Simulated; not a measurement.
Consider the following.

SiO$_{2}$:
```cif
data_O8Si4
_chemical_formula_sum 'Si4 O8'
_space_group_name_H-M_alt 'P 1'
_space_group_IT_number 1
_cell_length_a 6.84113
_cell_length_b 6.84113
_cell_length_c 6.84113
_cell_angle_alpha 98.408
_cell_angle_beta 98.408
_cell_angle_gamma 135.035
loop_
_space_group_symop_operation_xyz
  'x, y, z'
loop_
_atom_site_label
_atom_site_type_symbol
_atom_site_fract_x
_atom_site_fract_y
_atom_site_fract_z
_atom_site_occupancy
Si1 Si 0.17696 0.17696 0.35392 1
Si2 Si 0.82304 0.82304 0.64608 1
Si3 Si 0.17696 0.82304 0.00000 1
Si4 Si 0.82304 0.17696 0.00000 1
O1 O 0.50000 0.50000 0.50000 1
O2 O 0.50000 0.00000 0.00000 1
O3 O 0.00000 0.00000 0.50000 1
O4 O 0.00000 0.50000 0.00000 1
O5 O 0.00000 0.20885 0.20885 1
O6 O 0.00000 0.79115 0.79115 1
O7 O 0.20885 0.00000 0.20885 1
O8 O 0.79115 0.00000 0.79115 1
```

This is the r²SCAN-relaxed structure.

Task: All from DFT-r²SCAN with PAW potentials, unless another level is named. Predict the electron effective mass.

Result: 0.61 mₑ (isotropic).

Task: And the band gap?

Result: 6.08 eV (smallest direct gap 6.08 eV).

Task: Predict the formation energy from the elements (no fitted shifts).

Result: -2.97 eV/atom.

Task: Predict the conduction-band minimum.

Result: at Γ.

Space group I4/mmm. The workflow started from a Materials Project entry (that database holds measured and hypothetical structures alike); the Crystallography Open Database copy checked does not list it. It is not the phase usual at ambient conditions (space group No. 92, 152, 154). The cell was relaxed with r²SCAN under the symmetry of its start. At this level the phase is dynamically unstable (imaginary phonons). The references are the lowest solids computed at this level, not always the standard phases (solids in place of the gases).

Potentials: the earlier of the program's two PAW sets. The files were generated under PBE; for other functionals the program regenerates the frozen cores, and for LDA and PBEsol the local potential too.
